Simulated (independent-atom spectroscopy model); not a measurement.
## Dy₃Er: ion backscattering

Material: Dy₃Er, density 8.68 g/cm³ (from a DFT-relaxed cell). Calculated for a thin film: kinematic factor at the mean atomic weight, Rutherford cross section in the laboratory frame with L'Ecuyer screening, area = atoms × cross section. Energy loss, isotope splitting and nuclear resonances are left out, resolution is ideal, and atoms about as light as the ion give no peak.

Conditions: 2 MeV ⁴He ions, scattering angle 170°.

```
energy (keV)  assignment  relative intensity  kinematic factor  cross section (b/sr)
        1814          Dy               100.0            0.9068                  5.65
        1819          Er                35.4            0.9094                  5.99
```
